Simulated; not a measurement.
## Relaxation of Hf₄As₃N

Method: DFT r2SCAN, scalar-relativistic, plane waves, PAW. Settings: 500 eV cutoff, 8×8×8 k-mesh, Gaussian smearing of 0.10 eV, no spin polarisation.

What was changed: 3 of 4 N sites taken by As, cell and atoms relaxed.

Spin–orbit coupling is left out, which can shift energies with elements as heavy as these.

Command:

```bash
dft run input.yaml --threads 1 --pin off --max-ram 2560MiB --backend cpu --events-out ev --progress --plain --runs-dir out
```

Input:

```yaml
crystal:
  lattice:
    - [5.1812087427, 0.0, 0.0]
    - [0.0, -5.1812087427, 0.0]
    - [0.0, 0.0, -5.1812087427]
  atoms:
    - { symbol: Hf, position: [0.0, 0.0, 0.0] }
    - { symbol: Hf, position: [0.5, 0.5, 0.0] }
    - { symbol: Hf, position: [0.5, 0.0, 0.5] }
    - { symbol: Hf, position: [0.0, 0.5, 0.5] }
    - { symbol: As, position: [0.5, 0.0, 0.0] }
    - { symbol: As, position: [0.0, 0.5, 0.0] }
    - { symbol: As, position: [0.0, 0.0, 0.5] }
    - { symbol: "N", position: [0.5, 0.5, 0.5] }
basis:
  ecutwfc: 500
kpoints:
  mp_grid: { grid: [8, 8, 8] }
hamiltonian:
  xc: r2scan
scf:
  occupations: { method: gaussian, width: 0.1 }
output:
  forces: true
  stress: true
  eigenvalues: true
relax:
  adjacent_minimum: "off"
  f_tol: 0.015
  max_steps: 60
  cell: { stress_tol: 0.15 }
```

F is the free energy. Steps run on the plane waves of an earlier cell, but the last one, and at times one on the way, on a freshly chosen basis, so a repeated geometry can differ a little in energy.

Steps:

| step | F − F(1) (eV) | largest force component (eV/Å) | V (Å³/atom) | P (GPa) |
| --- | --- | --- | --- | --- |
| 1 | 0.0000 | 0.000 | 17.386 | 4.31 |
| 2 | 0.0033 | 0.000 | 18.385 | -4.01 |
| 3 | -0.0502 | 0.000 | 17.873 | -0.04 |
| 4 | -0.0508 | 0.000 | 17.873 | -0.04 |

Relaxed structure:

```cif
data_structure
_symmetry_space_group_name_H-M 'P 1'
_symmetry_Int_Tables_number 1
_cell_length_a 5.2291
_cell_length_b 5.2291
_cell_length_c 5.2291
_cell_angle_alpha 90.000
_cell_angle_beta 90.000
_cell_angle_gamma 90.000
_cell_volume 142.98
loop_
_atom_site_label
_atom_site_type_symbol
_atom_site_fract_x
_atom_site_fract_y
_atom_site_fract_z
_atom_site_occupancy
Hf1 Hf 0.00000 0.00000 0.00000 1
Hf2 Hf 0.50000 0.50000 0.00000 1
Hf3 Hf 0.50000 0.00000 0.50000 1
Hf4 Hf 0.00000 0.50000 0.50000 1
As1 As 0.50000 0.00000 0.00000 1
As2 As 0.00000 0.50000 0.00000 1
As3 As 0.00000 0.00000 0.50000 1
N1 N 0.50000 0.50000 0.50000 1
```

The structure is cubic, space group Pm-3m (No. 221). The conventional cell has a = 5.229 Å, b = 5.229 Å, c = 5.229 Å, α = 90.00°, β = 90.00°, γ = 90.00°. Hf (site symmetry m-3m) is surrounded by 6 As at 2.61 Å. Around Hf (site symmetry 4/mmm) lie 4 As at 2.61 Å and 2 N at 2.61 Å. Around As (site symmetry 4/mmm) lie 6 Hf at 2.61 Å. Around N (site symmetry m-3m) lie 6 Hf at 2.61 Å.

The run converged. It took 4.3 min on 1 thread of Arm Neoverse V2, on a shared host, peak memory 0.92 GiB.